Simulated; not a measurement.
SiOs:
```
SiOs
1.0
    2.93399     0.00000     0.00000
    0.00000     2.93399     0.00000
    0.00000     0.00000     2.93399
Si Os
1 1
Direct
  0.50000   0.50000   0.50000
  0.00000   0.00000   0.00000
```

Relaxed with PBEsol. Special points in fractions of this cell's reciprocal vectors: Γ (0.000, 0.000, 0.000); X (0.000, 0.500, 0.000); M (0.500, 0.500, 0.000); R (0.500, 0.500, 0.500).

Task: List the band energies nearest the Fermi level at these points for the unnamed program at the PBEsol with spin–orbit coupling level (PAW).

Result: In eV from the Fermi level; about four levels below and three above (degenerate sets whole), none deeper than 8.9 eV; points with the same levels are listed once.

```json
[
 {"k": "Γ", "below": "-0.67 -0.67 -0.67 -0.67", "above": "0.01 0.01 1.73 1.73"},
 {"k": "X", "below": "-3.65 -3.65 -3.28 -3.28", "above": "0.04 0.04 1.80 1.80"},
 {"k": "M", "below": "-2.62 -2.62 -2.30 -2.30", "above": "1.53 1.53 3.85 3.85"},
 {"k": "R", "below": "-7.40 -7.40 -3.44 -3.44", "above": "0.93 0.93 1.68 1.68 1.68 1.68"}
]
```

Space group Pm-3m (CsCl type). The workflow started from a Materials Project entry (that database holds measured and hypothetical structures alike); the Crystallography Open Database copy checked does not list it. COD files the formula under space group No. 198. Its standing as an ambient phase is unchecked. The PBEsol relaxation kept the symmetry of its start; whether a distortion lowers the energy is not shown. The run is not spin-polarised.

Potentials: the later of the program's two PAW sets.
